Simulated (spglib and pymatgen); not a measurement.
SnO$_{2}$ structure problem

SnO2: orthorhombic, a = 4.7880 Å, b = 4.8666 Å, c = 3.2409 Å, α = 90.00°, β = 90.00°, γ = 90.00°.

Compute d for (123) and (233) and their interplanar angle.

d(123) = 0.967 Å, d(233) = 0.842 Å, angle between normals 12.9°; both lie in the zone [-3 3 -1].

Give the spacings of the planes (023) and (313) and the angle between them.

d(023) = 0.987 Å, d(313) = 0.880 Å, angle between normals 35.1°; both lie in the zone [1 3 -2].

Give the spacings of the planes (-1 2 -1) and (312) and the angle between them.

d(-1 2 -1) = 1.803 Å, d(312) = 1.107 Å, angle between normals 118.2°; both lie in the zone [5 -1 -7].

The structure is the DFT-relaxed one (GGA, GGA+U or r2SCAN) of Materials Project entry mp-550172. By spglib and pymatgen, symprec 0.01 Å.
